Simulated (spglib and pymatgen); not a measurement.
## C in R-3m

Space group R-3m, hexagonal axes (No. 166); a = b = 2.4559 Å, c = 54.7152 Å, α = β = 90.00°, γ = 120.00°

```
atom  site  symmetry       x       y       z
----  ----  --------  ------  ------  ------
C       6c        3m  0.0000  0.0000  0.0316
C       6c        3m  0.0000  0.0000  0.0945
C       6c        3m  0.0000  0.0000  0.2388
C       6c        3m  0.0000  0.0000  0.3649
```

**Question.** Expand the sites to the full conventional cell.

**Answer.** 24 atoms, in fractional coordinates:

| atom | x | y | z |
|---|---|---|---|
| C | 0.0000 | 0.0000 | 0.0316 |
| C | 0.0000 | 0.0000 | 0.9684 |
| C | 0.3333 | 0.6667 | 0.6351 |
| C | 0.3333 | 0.6667 | 0.6983 |
| C | 0.6667 | 0.3333 | 0.3017 |
| C | 0.6667 | 0.3333 | 0.3649 |
| C | 0.0000 | 0.0000 | 0.0945 |
| C | 0.0000 | 0.0000 | 0.9055 |
| C | 0.3333 | 0.6667 | 0.5722 |
| C | 0.3333 | 0.6667 | 0.7612 |
| C | 0.6667 | 0.3333 | 0.2388 |
| C | 0.6667 | 0.3333 | 0.4278 |
| C | 0.0000 | 0.0000 | 0.2388 |
| C | 0.0000 | 0.0000 | 0.7612 |
| C | 0.3333 | 0.6667 | 0.4279 |
| C | 0.3333 | 0.6667 | 0.9055 |
| C | 0.6667 | 0.3333 | 0.0945 |
| C | 0.6667 | 0.3333 | 0.5721 |
| C | 0.0000 | 0.0000 | 0.3649 |
| C | 0.0000 | 0.0000 | 0.6351 |
| C | 0.3333 | 0.6667 | 0.0316 |
| C | 0.3333 | 0.6667 | 0.3018 |
| C | 0.6667 | 0.3333 | 0.6982 |
| C | 0.6667 | 0.3333 | 0.9684 |

The structure is the DFT-relaxed one (GGA, GGA+U or r2SCAN) of Materials Project entry mp-569416. Worked out with spglib and pymatgen to 0.01 Å.
